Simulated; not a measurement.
One stationary structure of TiB₂. Calculation: PBE (plane waves to 420 eV, PAW, scalar-relativistic).

```cif
data_B2Ti
_chemical_formula_sum 'Ti1 B2'
_space_group_name_H-M_alt 'P 1'
_space_group_IT_number 1
_cell_length_a 3.03179
_cell_length_b 3.03179
_cell_length_c 3.22443
_cell_angle_alpha 90.000
_cell_angle_beta 90.000
_cell_angle_gamma 120.000
loop_
_space_group_symop_operation_xyz
  'x, y, z'
loop_
_atom_site_label
_atom_site_type_symbol
_atom_site_fract_x
_atom_site_fract_y
_atom_site_fract_z
_atom_site_occupancy
Ti1 Ti 0.00000 0.00000 0.50000 1
B1 B 0.33333 0.66667 0.00000 1
B2 B 0.66667 0.33333 0.00000 1
```

**Question.** Determine the symmetry and give the standard cell with its independent sites.

**Answer.** Space group P6/mmm (No. 191); a = b = 3.032 Å, c = 3.224 Å, α = β = 90.00°, γ = 120.00°

```json
[
 {"atom": "Ti", "site": "1b", "symmetry": "6/mmm", "x": "0.0000", "y": "0.0000", "z": "0.5000"},
 {"atom": "B", "site": "2c", "symmetry": "-6m2", "x": "0.3333", "y": "0.6667", "z": "0.0000"}
]
```

This is the AFLOW prototype AB2_hP3_191_a_d (C32, as in AlB2).

**Question.** Give the shortest distances between elements (the closest pairs, up to four, under 3.6 Å).

**Answer.** B–B 1.75 Å; B–Ti 2.38 Å; Ti–Ti 3.03 Å.

* **Volume per atom**: 8.56 Å³
* **Band gap**: no gap (metallic)
* **Density of states at the Fermi level**: about 0.11 states/eV/atom (0.05 eV Fermi–Dirac broadening, 18×18×14 k-mesh)

No spin polarisation in the result.

The run could not lose the symmetry of its start.

It was reached from a disturbed copy of a I4/mmm (No. 139) cell, against which it lies -1.20 eV/atom.

The first start was generated by placing the elements on the sites of a structure type. A measured structure of TiB2 has the same space group, P6/mmm (No. 191); the sites were not compared with it.
